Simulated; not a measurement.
IrPt (CsCl type) was relaxed and computed twice (plane waves, PAW), once with PBE and once with r²SCAN.

```csv
,run 1,run 2
cell,"a = b = c = 3.134 Å, α = β = γ = 90.00°","a = b = c = 3.111 Å, α = β = γ = 90.00°"
ΔH_f (eV/atom),0.40,0.42
B₀ by P(V) fit (GPa),275,299
```

**Question.** Which run used which functional?

**Answer.** Run 1 is PBE, run 2 is r²SCAN.

Typed or built starts, not in the databases checked: IrPt, CsCl type. Unstable at this level: IrPt, CsCl type with r²SCAN. All cells were relaxed under the symmetry of their starts (and spin orders); stability against distortions was not tested throughout. Named crystals with no word on spin ran without spin polarisation. Spin–orbit coupling is left out wherever it is not named.

Potentials: the earlier of the program's two PAW sets. The files were generated under PBE; for other functionals the program regenerates the frozen cores, and for LDA and PBEsol the local potential too.

The program is a plane-wave DFT code.

Formation energies count from the lowest solids of the elements computed at the same level, not from gases.
